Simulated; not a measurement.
# MoPt2-type RaAg2

Level of theory: DFT, PBE, scalar-relativistic, no spin polarisation; plane waves to 600 eV with PAW datasets, Γ-centred 10×10×10 mesh, 0.05 eV Gaussian smearing; PAW files: the program's generated set soft_2.

```
Ra Ag
1.0
    -2.27767    2.26224    4.89406
     2.27767   -2.26224    4.89406
     2.27767    2.26224   -4.89406
Ra Ag
1 2
Direct
  0.00000 0.00000 0.00000
  0.65045 0.65045 0.00000
  0.34955 0.34955 0.00000
```

The cell came from substitution into a structure type; no database entry of this phase was matched, which doesn't show that none exists.

The geometry was relaxed with PBE and stays fixed; the gap of the first row includes a band path, the others are on their meshes. A negative pressure means that the level wants a smaller cell.

```json
{"level": "PBE", "k-mesh": "10×10×10", "gap (eV)": "metal", "P (GPa)": "0.0", "rough cost (core-min)": "–"}
{"level": "LDA", "k-mesh": "10×10×10", "gap (eV)": "metal", "P (GPa)": "-3.7", "rough cost (core-min)": "2.3"}
```

(1) Give the gap and the pressure for PBEsol (10×10×10).

Answer:

(1) Gap zero (metallic), pressure -2.3 GPa; cost of the order of 2.3 core-minutes.

**Reading the ladder.**

The pressures rise from LDA over PBEsol to PBE. The gradient terms favour an uneven density and so weaken the binding; PBEsol's are smaller than PBE's, and LDA has none.

No row holds spin–orbit coupling, which matters for elements this heavy.

Pressures are a third of the stress tensor's trace; costs are rough, on shared cores.
